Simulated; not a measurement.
BaF₂:
```
CELL_PARAMETERS angstrom
      0.00000     3.02188     3.02188
      3.02188     0.00000     3.02188
      3.02188     3.02188     0.00000
ATOMIC_POSITIONS crystal
  Ba 0.00000 0.00000 0.00000
  F  0.25000 0.25000 0.25000
  F  0.75000 0.75000 0.75000
```

Relaxed with LDA. Special points in fractions of this cell's reciprocal vectors: Γ (0.000, 0.000, 0.000); X (0.500, 0.000, 0.500); U (0.625, 0.250, 0.625); K (0.375, 0.375, 0.750); L (0.500, 0.500, 0.500); W (0.500, 0.250, 0.750).

### Question
List the band energies nearest the valence-band maximum at these points for LDA in a plane-wave PAW code.

### Answer
In eV from the valence-band maximum; about four levels below and three above (degenerate sets whole), none deeper than 8.9 eV; points with the same levels are listed once.

| k | below | above |
|---|---|---|
| Γ | -1.80 -1.80 -1.80 -0.17 -0.17 -0.17 | 6.76 9.44 9.44 |
| X | -0.49 -0.49 -0.28 -0.28 -0.28 | 7.18 9.36 11.22 |
| U | -0.55 -0.34 -0.33 -0.23 | 7.43 9.76 10.24 |
| L | -0.80 -0.39 -0.19 -0.19 | 9.38 9.44 9.44 |
| W | -0.43 -0.39 -0.39 -0.34 | 7.44 10.11 10.31 10.31 |

Space group Fm-3m (fluorite). The LDA relaxation kept the symmetry of its start. Spin–orbit coupling is left out wherever it is not named.

Potentials: the earlier of the program's two PAW sets. The files were generated under PBE; for other functionals the program regenerates the frozen cores, and for LDA and PBEsol the local potential too.
